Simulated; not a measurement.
CeRh3 (Cu3Au type, Pm-3m) under volume change, the unnamed program at the PBE level (PAW), scaled uniformly.

| V (Å³/atom) | E − E(relaxed) (meV/atom) | P (GPa) |
|---|---|---|
| 15.218 | (withheld) | (withheld) |
| 15.720 | 36.2 | 12.29 |
| 16.222 | 8.5 | 5.60 |
| 16.723 | 0.0 | 0.00 |
| 17.225 | 7.6 | -4.69 |
| 17.727 | (withheld) | (withheld) |
| 18.228 | 60.8 | -11.88 |

Complete the blanks.


- 15.218, E − E(relaxed) (meV/atom): 86.9
- 15.218, P (GPa): 20.29
- 17.727, E − E(relaxed) (meV/atom): 28.6
- 17.727, P (GPa): -8.61

What does a third-order Birch–Murnaghan fit give for V₀, B₀ and B′?

V₀ = 16.72 Å³/atom, B₀ = 170 GPa, B′ = 4.9.

The workflow started from an entry of the Crystallography Open Database (COD). Its standing as an ambient phase is unchecked. The cell was relaxed with PBE under the symmetry of its start; its stability against distortions is not shown here. The workflow began spin-polarised and lost its moments. The 4f shell is in the valence. No Hubbard U is applied. Scalar-relativistic: spin–orbit coupling is off unless named, which matters more the heavier the elements.

Potentials: the later of the program's two PAW sets.
